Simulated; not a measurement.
According to DFT-r²SCAN with PAW potentials, B2O3 in the trigonal phase (P3_121; B on 6c, O on 6c, O on 3a) relaxes to a = 4.343 Å, c = 8.390 Å. B has 3 nearest neighbours from 1.36 Å (trigonal planar); O on 6c has 2 nearest neighbours from 1.37 Å (bent); O on 3a has 2 nearest neighbours from 1.36 Å (bent). Its formation energy from the elements is -2.52 eV/atom, with no fitted shifts.

The Kohn–Sham gap is 7.35 eV (indirect).

The first step of the workflow began from a Materials Project structure, measured or hypothetical; the Crystallography Open Database files this formula in space group No. 152, but the cells were not matched. Its standing as an ambient phase is unchecked. Symmetry was held in the r²SCAN relaxation; whether a distortion lowers the energy is not shown. The references are the lowest solids computed at this level, not always the standard phases (solids in place of the gases).

Potentials: the earlier of the program's two PAW sets. The files were generated under PBE; for other functionals the program regenerates the frozen cores, and for LDA and PBEsol the local potential too.
